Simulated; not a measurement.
Al3SiCN3 in space group P3m1 (No. 156; Pearson symbol hP8), DFT-PBEsol with PAW potentials, all energies at zero smearing, with the estimated change up to a 700 eV cutoff added, with one set of potentials and settings (totals compare only within such a set). Cell of 8 atoms (3 Al, 3 N, 1 Si, 1 C): -3584.591 eV.

| element | reference phase | E (eV/atom) |
|---|---|---|
| Al | Fm-3m, 1 atoms in the cell | -524.5512 |
| N | Pa-3, 8 atoms in the cell | -378.4910 |
| Si | Fd-3m, 2 atoms in the cell | -621.4938 |
| C | P6_3/mmc, 4 atoms in the cell | -246.6953 |

Formation energy per atom, worked out: (-3584.591 − 3×(-524.5512) − 3×(-378.4910) − 1×(-621.4938) − 1×(-246.6953))/8 = -0.909 eV/atom (-88 kJ per mol of atoms), at 0 K, without zero-point energy or fitted corrections.

The start of the workflow was typed in or built on a structure type; neither database checked (COD, Materials Project) lists it. Whether it is the stable phase at ambient conditions was not checked. The PBEsol relaxation kept the symmetry of its start; its stability against distortions is not shown here. The references are the lowest solids computed at this level, not always the standard phases (solids in place of the gases).

Potentials: the earlier of the program's two PAW sets. The files were generated under PBE; for other functionals the program regenerates the frozen cores, and for LDA and PBEsol the local potential too.
